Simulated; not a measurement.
## MnFePt2: balancing the decomposition

All numbers below come from an electronic-structure code, DFT PBE, scalar-relativistic, plane waves, PAW. Settings: cutoff 420 eV, Γ-centred meshes spaced at most about 0.3 Å⁻¹, and about 0.25 Å⁻¹ or finer for metals (2π included), Gaussian smearing. Spin is collinear.

Energies over the elements count from the elements' standard structures at the same level, with no fitted energy shifts.

Temperature and zero-point effects are left out. Spin–orbit coupling, which can matter for Pt, is left out. The magnetic state reached may not be the lowest.

A trial structure of MnFePt2 (reached from: random cell; relaxed: space group Immm (No. 71), a = 2.704 Å, b = 4.832 Å, c = 9.483 Å) has a formation energy of 0.276 eV/atom. At its composition the lowest mixture among the elements and 12 reference phases computed alike (others may be missing) consists of these:

```csv
phase,source,ΔE_f (eV/atom)
FePt (P4/mmm),COD,-0.229
MnPt (P4/mmm),Materials Project,-0.314
```

Question: Write the balanced decomposition and find its energy per atom, per formula unit and per mole of formula units.

Answer: Balancing Mn, Fe and Pt gives MnFePt2 → FePt + MnPt. The left side holds 4 atoms, and the products take 2/4 (FePt) and 2/4 (MnPt) of them. The mixture therefore lies at 2/4 × (-0.229) + 2/4 × (-0.314) = -0.272 eV/atom. The reaction energy is -0.272 − (0.276) = -0.548 eV/atom. Times 4 atoms that is -2.192 eV per MnFePt2, and times 96.485 it is -211 kJ per mole of MnFePt2. Decomposition is downhill, so the trial structure is unstable against this mixture.
